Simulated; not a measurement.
MgSe (wurtzite) was relaxed and computed twice (plane waves, PAW), once with LDA and once with PBEsol.

```json
[
 {"": "cell", "run 1": "a = b = 4.172 Å, c = 6.715 Å, α = β = 90.00°, γ = 120.00°", "run 2": "a = 4.2203 Å, b = 4.2203 Å, c = 6.7826 Å, α = 90.00°, β = 90.00°, γ = 120.00°"},
 {"": "gap (eV)", "run 1": "2.55", "run 2": "2.52"},
 {"": "ΔH_f (eV/atom)", "run 1": "-1.24", "run 2": "-1.22"},
 {"": "B₀ by P(V) fit (GPa)", "run 1": "50.7", "run 2": "47.4"},
 {"": "electron conductivity mass (mₑ)", "run 1": "0.18", "run 2": "0.19"}
]
```

Problem. Which run used which functional?

Solution. Run 1 is LDA, run 2 is PBEsol.

Standing as an ambient phase not checked: MgSe, wurtzite. All cells were relaxed under the symmetry of their starts (and spin orders); stability against distortions was not tested throughout. Spin–orbit coupling is left out wherever it is not named.

Potentials: the later of the program's two PAW sets.

The program is a plane-wave DFT code.

Formation energies count from the lowest solids of the elements computed at the same level, not from gases.
